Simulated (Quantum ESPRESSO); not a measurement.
Field gradients of CO₂ from PBE PAW (JTH datasets; density from pw.x of a modified build of Quantum ESPRESSO, gradients reconstructed from it by a script), 22.5 Ha, k-mesh 5×5×3 through Γ:

```yaml
crystal:
  lattice:
    - [5.06931, 0.00000, 0.00000]
    - [0.00000, 5.06931, 0.00000]
    - [0.00000, 0.00000, 7.23203]
  atoms:
    - { symbol: C, position: [0.98879, 0.01121, 0.75000] }
    - { symbol: C, position: [0.48879, 0.48879, 0.00000] }
    - { symbol: C, position: [0.01121, 0.98879, 0.25000] }
    - { symbol: C, position: [0.51121, 0.51121, 0.50000] }
    - { symbol: O, position: [0.68184, 0.35061, 0.49091] }
    - { symbol: O, position: [0.14939, 0.18184, 0.74091] }
    - { symbol: O, position: [0.31816, 0.64939, 0.99091] }
    - { symbol: O, position: [0.85061, 0.81816, 0.24091] }
    - { symbol: O, position: [0.18184, 0.14939, 0.25909] }
    - { symbol: O, position: [0.64939, 0.31816, 0.00909] }
    - { symbol: O, position: [0.81816, 0.85061, 0.75909] }
    - { symbol: O, position: [0.35061, 0.68184, 0.50909] }
```
The cell was made here from a computed Materials Project entry: O5 and its equivalents moved by 0.04 Å along (0.87, 0.38, -0.32), space group kept. The parent is CO2 in P4₁2₁2; whether this form has been observed was not checked. Stability against distortions was not tested.

Vzz is the sum of three terms, each taken along its main axis: the smooth valence density, the ions (nucleus and frozen core) with the augmentation charges of all other spheres, and the all-electron minus smooth density in the atom's own sphere. The split hangs on the datasets.  Cores are frozen. Against all-electron runs on small test molecules, this scheme's |Vzz| missed by +9 % on C, −2 to +6 % on O.

| site | smooth valence density | ions and other spheres | own sphere | Vzz (a.u.) |
|---|---|---|---|---|
| C (atoms 1, 2, 3, 4) | -2.039 | 1.823 | [?] | [?] |
| O (atoms 5, 6, 7, 8, 9, 10, …) | -0.523 | 0.773 | [?] | [?] |

### Question
Some entries are withheld; supply them.

### Answer

- C (atoms 1, 2, 3, 4), own sphere: -0.280
- C (atoms 1, 2, 3, 4), Vzz (a.u.): -0.496
- O (atoms 5, 6, 7, 8, 9, 10, …), own sphere: 0.583
- O (atoms 5, 6, 7, 8, 9, 10, …), Vzz (a.u.): 0.834
